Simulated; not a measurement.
FeS$_{2}$:
```
CELL_PARAMETERS angstrom
      4.43087     0.00000     0.00000
      0.00000     5.40053     0.00000
      0.00000     0.00000     3.37926
ATOMIC_POSITIONS crystal
  Fe 0.00000 0.00000 0.00000
  Fe 0.50000 0.50000 0.50000
  S  0.20095 0.37783 0.00000
  S  0.70095 0.12217 0.50000
  S  0.29905 0.87783 0.50000
  S  0.79905 0.62217 0.00000
```

Relaxed with r²SCAN. DFT-r²SCAN with PAW potentials gives a gap of 1.34 eV.

Problem. What gap does HSE06 give on the same cell (PAW)?

Solution. 2.25 eV, 0.91 eV more. The hybrid was solved on a coarser mesh and at special points; its gap is the smallest among all of these.

| k | v1 r²SCAN | c1 r²SCAN | v1 HSE06 | c1 HSE06 |
|---|---|---|---|---|
| Γ | -0.45 | 1.42 | … | … |
| X | -0.12 | 2.16 | -0.14 | 3.07 |
| Z | -0.54 | 1.92 | -1.20 | 3.00 |
| U | -0.50 | 1.88 | -0.99 | 3.23 |
| Y | -0.41 | 1.41 | … | … |
| S | -0.92 | 1.72 | … | … |
| T | -0.52 | 1.34 | -1.20 | 2.77 |
| R | -0.51 | 1.92 | … | … |

Problem. Top valence (v1) and lowest conduction level (c1) in eV from each method's valence maximum (which need not be a listed point): supply the withheld HSE06 values.

Solution. 
- Γ, v1 HSE06: -0.54
- Γ, c1 HSE06: 2.38
- Y, v1 HSE06: -0.77
- Y, c1 HSE06: 2.37
- S, v1 HSE06: -1.16
- S, c1 HSE06: 2.97
- R, v1 HSE06: -1.05
- R, c1 HSE06: 2.84

Cost on shared cores: the r²SCAN run (SCF on a 6×5×8 mesh, then bands and DOS) around 2.6 core-minutes (rough), the HSE06 run (SCF on 4×3×5, then a few points) roughly 2.9 core-minutes; the tasks are unlike.

Space group Pnnm. The r²SCAN relaxation kept the symmetry of its start; of distortions, only those at the zone centre were tested. The workflow began spin-polarised and lost its moments.

Potentials: the later of the program's two PAW sets.
